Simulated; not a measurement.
SrO:
```xyz
4
Lattice="3.5808 0.0000 0.0000 0.0000 3.5808 0.0000 0.0000 0.0000 31.0000" Properties=species:S:1:pos:R:3 pbc="T T F"
Sr     0.0000     1.7904    14.2114
O      1.7904     0.0000    14.3116
O      0.0000     1.7904    16.6884
Sr     1.7904     0.0000    16.7886
```
The layer is periodic in x and y and isolated along z.

Relaxed with PBE.

All from plane-wave PAW PBE, unless another level is named. Give the band gap.

2.04 eV (direct).

What about the hole effective mass, in the valley at Γ?

Along Γ–X, band 1: 0.90 mₑ; band 2: 0.45 mₑ. The two bands meet at Γ and are strongly warped: along Γ–M the heavier one is much heavier still and the lighter one lighter.

Predict the hole effective mass with spin–orbit coupling, in the valley at Γ.

0.59 mₑ.

Predict the ionisation potential (Kohn–Sham).

3.28 eV.

Next, the electron effective mass with spin–orbit coupling, in the valley at Γ?

0.82 mₑ.

Predict the gap with spin–orbit coupling.

2.01 eV.

Space group P4/nmm (square). The layer was typed in or built on a layer type; whether it exists free-standing was not checked. Symmetry was held in the PBE relaxation; whether a distortion lowers the energy is not shown. Scalar-relativistic: spin–orbit coupling is off unless named, which matters more the heavier the elements.

Potentials: the later of the program's two PAW sets.
